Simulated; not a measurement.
ZrSi:
```yaml
crystal:
  lattice:
    - [1.88641, -4.98004, 0.00000]
    - [1.88641, 4.98004, 0.00000]
    - [0.00000, 0.00000, 3.76985]
  atoms:
    - { symbol: Zr, position: [0.35487, 0.64513, 0.75000] }
    - { symbol: Zr, position: [0.64513, 0.35487, 0.25000] }
    - { symbol: Si, position: [0.07860, 0.92140, 0.75000] }
    - { symbol: Si, position: [0.92140, 0.07860, 0.25000] }
```

Relaxed with PBE. Special points in fractions of this cell's reciprocal vectors: Γ (0.000, 0.000, 0.000); Y (-0.500, 0.500, 0.000); C0 (-0.286, 0.714, 0.000); Σ0 (0.286, 0.286, 0.000); Z (0.000, 0.000, 0.500); A0 (0.286, 0.286, 0.500); E0 (-0.286, 0.714, 0.500); T (-0.500, 0.500, 0.500); S (0.000, 0.500, 0.000); R (0.000, 0.500, 0.500).

List the band energies nearest the Fermi level at these points for the unnamed program at the PBE level (PAW).

In eV from the Fermi level; about four levels below and three above (degenerate sets whole), none deeper than 8.9 eV; points with the same levels are listed once.

| k | below | above |
|---|---|---|
| Γ | -2.58 -2.58 -2.47 -0.79 | 0.43 0.45 1.09 |
| Y | -2.89 -2.29 -2.15 -1.81 | 0.41 1.06 1.14 |
| C0 | -3.25 -2.49 -1.09 -0.48 | 0.18 0.76 1.38 |
| Z | -2.62 -2.62 -2.03 -2.03 | 2.61 2.61 2.83 2.83 |
| A0 | -2.90 -2.90 -1.32 -1.32 | 1.72 1.72 3.22 3.22 |
| T | -1.98 -1.98 -1.25 -1.25 | 0.58 0.58 1.42 1.42 |
| S | -3.53 -2.59 -1.34 -0.47 | 0.49 0.94 2.18 |
| R | -3.18 -3.18 -1.37 -1.37 | 2.42 2.42 3.27 3.27 |

Space group Cmcm. The workflow started from an entry of the Crystallography Open Database (COD), which files this formula under 2 space groups. Whether it is the stable phase at ambient conditions was not checked. The cell was relaxed with PBE under the symmetry of its start; its stability against distortions is not shown here. The run is not spin-polarised. Spin–orbit coupling is left out wherever it is not named.

Potentials: the later of the program's two PAW sets.
